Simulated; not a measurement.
A plane-wave DFT run (scalar-relativistic PAW potentials unless the input names others): input and command.

```yaml
crystal:
  lattice:
    - [-3.125427, -3.110946, 3.114214]
    - [-3.039071, 3.06187, -3.07755]
    - [1.53204, -4.615983, -4.651248]
  atoms:
    - { symbol: V, position: [0.666853804, 0.1664794185, 0.6650938665] }
    - { symbol: V, position: [0.167328886, 0.167337731, 0.6676204357] }
    - { symbol: V, position: [0.8338502189, 0.8345300113, 0.3314549738] }
    - { symbol: V, position: [0.3330543802, 0.3320373903, 0.332729585] }
    - { symbol: V, position: [0.0003329351, 0.4992871152, 0.001259483] }
    - { symbol: V, position: [0.5011279298, 0.0017801034, 0.9999848289] }
    - { symbol: W, position: [0.6671531714, 0.666719974, 0.6665016733] }
    - { symbol: W, position: [0.1670297275, 0.6670971029, 0.6662129848] }
    - { symbol: W, position: [0.33506269, 0.8357274763, 0.3326064287] }
    - { symbol: W, position: [0.8321528717, 0.3310815447, 0.3326694588] }
    - { symbol: W, position: [0.4991198357, 0.4980898878, 0.0001080656] }
    - { symbol: W, position: [0.0020298495, 0.002735706, 4.48216e-05] }
basis:
  ecutwfc: 420
kpoints:
  mp_grid: { grid: [7, 7, 5] }
hamiltonian:
  xc: scan0x
scf:
  occupations: { method: gaussian, width: 0.1 }
  max_iter: 100
output:
  forces: true
  eigenvalues: true
  stress: true
```

```bash
dft run input.yaml --threads 4 --pin off --max-ram 9216MiB --backend cpu --events-out ev --progress --plain --runs-dir out
```

Will this input run?

The program refuses it, because of an unknown functional (hamiltonian.xc: "pbe" → "scan0x"). With the sound run's settings it is accepted.

Abridged log:
```
Error: YAML parse error: error: line 24 column 7: hamiltonian.xc: unknown variant `scan0x`, expected one of `lda`, `lda-pw`, `pw92`, `pbe`, `pbesol`, `rpbe`, `revpbe`, `blyp`, `pbe0`, `revpbe0`, `b3lyp`, `b3lyp5`, `hse06`, `wpbeh`, `hiss`, `lc_wpbe`, `cam_b3lyp`, `hf`, `r2scan`, `r2scanh`, `r2scan0`, `r2scan50`
  --> <input>:24:7
   |
22 |   mp_grid: { grid: [7, 7, 5] }
23 | hamiltonian:
24 |   xc: scan0x
   |       ^ hamiltonian.xc: unknown variant `scan0x`, expected one of `lda`, `lda-pw`, `pw92`, `pbe`, `pbesol`, `rpbe`, `revpbe`, `blyp`, `pbe0`, `revpbe0`, `b3lyp`, `b3lyp5`, `hse06`, `wpbeh`, `hiss`, `lc_wpbe`, `cam_b3lyp`, `hf`, `r2scan`, `r2scanh`, `r2scan0`, `r2scan50`
25 | scf:
26 |   occupations: { method: gaussian, width: 0.1 }
   |
```